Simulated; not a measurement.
## Sc4Be: balancing the decomposition

These are results of DFT PBE, scalar-relativistic, plane waves, PAW, not measurements. All cells share a 420 eV cutoff and Γ-centred k meshes spaced at most about 0.3 Å⁻¹ (about 0.25 or finer for metals, 2π included). No spin polarisation.

Energies over the elements count from the elements' standard structures at the same level, with no fitted energy shifts.

These are static total energies at zero pressure.

A trial structure of Sc4Be (reached from: random cell; relaxed: space group Pm-3m (No. 221), a = 4.903 Å) has a formation energy of 0.275 eV/atom. At its composition the lowest mixture among the elements and 3 reference phases computed alike (others may be missing) consists of these:

```
         phase             source  ΔE_f (eV/atom)
    Sc (solid)            element           0.000
ScBe5 (P6/mmm)  Materials Project          -0.191
```

Q: Write the balanced decomposition and find its energy per atom, per formula unit and per mole of formula units.

A: Balancing Sc and Be gives 5 Sc4Be → 19 Sc + ScBe5. The left side holds 25 atoms, and the products take 19/25 (Sc) and 6/25 (ScBe5) of them. The mixture therefore lies at 19/25 × (0.000) + 6/25 × (-0.191) = -0.046 eV/atom. The reaction energy is -0.046 − (0.275) = -0.321 eV/atom. Times 5 atoms that is -1.605 eV per Sc4Be, and times 96.485 it is -155 kJ per mole of Sc4Be. Decomposition is downhill, so the trial structure is unstable against this mixture.
